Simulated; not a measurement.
**Settings compared: SrLuS2**

Input:

```yaml
crystal:
  lattice:
    - [3.839008, 0.0, 0.0]
    - [-1.919504, 3.324684, 0.0]
    - [-1.919504, 1.108228, 7.087272]
  atoms:
    - { symbol: Lu, position: [0.5, 0.5, 0.5] }
    - { symbol: Sr, position: [0.0, 0.0, 0.0] }
    - { symbol: S, position: [0.23369, 0.76631, 0.70107] }
    - { symbol: S, position: [0.76631, 0.23369, 0.29893] }
  symmetry: { tolerance: 0.0003 }
kpoints:
  mp_grid: { grid: [6, 6, 6], shift: [0, 0, 0] }
magnetization:
  spin_polarized: false
scf:
  occupations: { method: fermi_dirac }
hamiltonian:
  pseudopotentials: { kind: paw }
  xc: pbe
basis:
  ecutwfc: 420
output:
  forces: true
  stress: true
  eigenvalues: true
  write_density: true
  write_potential: true
  elf: true
  volumetric_format: npy
```

Launch command:

```bash
dft run input.yaml --threads 1 --pin off --max-ram 2560MiB --backend cpu --events-out ev --progress --plain --runs-dir out
```

Origin of the cell: a known structure type with other elements, at an estimated volume, so it need not be a known compound.

The smearing width isn't typed, so it takes its default of 0.1 eV.

Output of this run (shortened):

```
Warning: crystal.lattice misses the space group found at crystal.symmetry.tolerance 3.0e-4 in a digit that the deck types, which is why this is a warning: making the lattice exact moves one o […]
Pseudopotentials: kind: paw
Pseudopotential: Lu, paw, valence charge 25, recommended cutoff 420 eV (normal), Lu.paw
Pseudopotential: Sr, paw, valence charge 10, recommended cutoff 420 eV (normal), Sr.paw
Pseudopotential: S, paw, valence charge 6, recommended cutoff 420 eV (normal), S.paw
Functional definition: PBE
  exchange = pbe_x(kappa = kappa, mu = beta*pi^2/3)
  correlation = pbe_c(beta = beta)
Crystal: 4 atoms, lattice volume = 90.458 Å³
Basis set: ecut = 420 eV, 1757 PW (Γ), exchange–correlation on 54×54×100 points (8 copies of the dense FFT grid, shifted against one another)
Bands: 29, of which v1, the nominal top of the filled ones, is band 24 counted from 1 (23 counted from 0)
Symmetry: 12 space group operations
[… 8 lines left out …]
Initial density: superposition of atomic densities (neutral atoms: chi_scale 0, normalization atom), corrected by the library's trained network
Functional: x = pbe(κ = 0.804, μ = 0.219515), c = pbe(β = 0.066725)
SCF iter   1: F=—  HF=-20088.365064 eV  Δρ=1.24e-3  dr2=5.74e-3
SCF iter   2: F=—  HF=-20088.364456 eV  Δρ=7.65e-4  dr2=1.20e-3
SCF iter   3: F=—  HF=-20088.364434 eV  Δρ=5.61e-4  dr2=6.16e-4
SCF iter   4: F=—  HF=-20088.364497 eV  Δρ=2.62e-4  dr2=1.86e-4
SCF iter   5: F=—  HF=-20088.364498 eV  Δρ=1.15e-4  dr2=1.83e-5
SCF iter   6: F=—  HF=-20088.364594 eV  Δρ=3.18e-5  dr2=4.39e-6
SCF iter   7: F=—  HF=-20088.364594 eV  Δρ=1.54e-5  dr2=6.13e-7
SCF iter   8: F=—  HF=-20088.364593 eV  Δρ=6.35e-6  dr2=1.07e-7
SCF iter   9: F=-20088.364593 eV  HF=-20088.364593 eV  Δρ=1.95e-6  dr2=1.01e-8
SCF 1 converged in 9 iterations: F = -20088.364593 eV  dr2 = 1.01e-8
SCF converged after 9 iterations
Free energy (F): -20088.364593 eV
Harris-Foulkes:  -20088.364593 eV  (|F-HF|=8.28e-9)
Internal energy: -20088.308360 eV  (E = F + TS)
E sigma→0 (E₀):  -20088.336477 eV
Entropy (-TS):   -0.056234 eV (-14.058 meV/atom)
Fermi energy:    12.004971 eV
--- Per-component energies (eV) ---
  E_band       = -93.022886
  E_kinetic    = 886.430347
  E_local      = -9299.427682  (includes V_loc(G=0)·N_el)
  E_nonlocal   = 833.090068
  E_hartree    = 3893.121967
  E_xc         = -590.719563
  E_vxc        = -601.996932  (∫ρ·V_xc dr)
  E_paw        = -11269.139576  (= ΣΔE_a)
  E_vpaw       = 302.641170  (= ΣTr[D̂ρ^β])
  E_aug_tail   = 0.000031  (compensation charges beyond the density's cutoff)
  E_ewald      = -4541.663950
  E_smearing   = -0.056234  (= −TS)
  Σ components = -20088.364593   (vs F -20088.364593, Δ=0.00e0)
--- Forces (eV/Å), atoms counted from 1 ---
  atom   1  Lu     0.000000     0.000000     0.000000
  atom   2  Sr     0.000000     0.000000     0.000000
  atom   3  S      0.000000     0.000000     1.291797
  atom   4  S      0.000000    -0.000000    -1.291797
  max |Σ_I F_I| component: 2.31e-18 eV/Å
--- Stress (GPa, compression-positive) ---
        5.060631       0.000000       0.000000
       -0.000000       5.060631      -0.000000
       -0.000000      -0.000000      -0.026807
  P = ⅓ Tr σ = 3.3648 GPa (33.648 kbar)
```

The same input was run again with these changes:

1. `hamiltonian.xc` pbe → revpbe; `basis.ecutwfc` 420 → "14.7 Ry"
2. `basis.ecutwfc` 420 → "600 eV"
3. `basis.ecutrho_ratio` default → 4
4. `crystal.atoms[0].symbol` Lu → LUx; `scf.max_iter` default → 60

```tsv
run	end	SCF iterations	P (GPa)	max force component (eV/Å)	moment (μB)	ΔE(σ→0) (meV/atom)
base	converged	9	3.36	1.292	–	0
1	converged	8	5.51	1.400	–	–
2	converged	8	3.36	1.291	–	-0.58
3	converged	9	3.36	1.292	–	0.00
4	input refused	0	–	–	–	–
```

Energies are compared only where functional, datasets, charge and starting cell are the same.

Not properties of the system: run 1 (too coarse or loose: `basis.ecutwfc` = "14.7 Ry").

Caveats of the base run: no moments, though an odd count or open d shells may carry them; no spin-orbit coupling, though heavy elements are present; the k mesh is coarse if the cell is a metal.

Run 1: forces of this functional can be a tenth off on datasets made under PBE; the cutoff lies below the datasets' advice.

The base run took 8.3 s on 1 thread of Arm Neoverse V1 (shared host), peak memory 0.39 GiB, from the program's own first density.
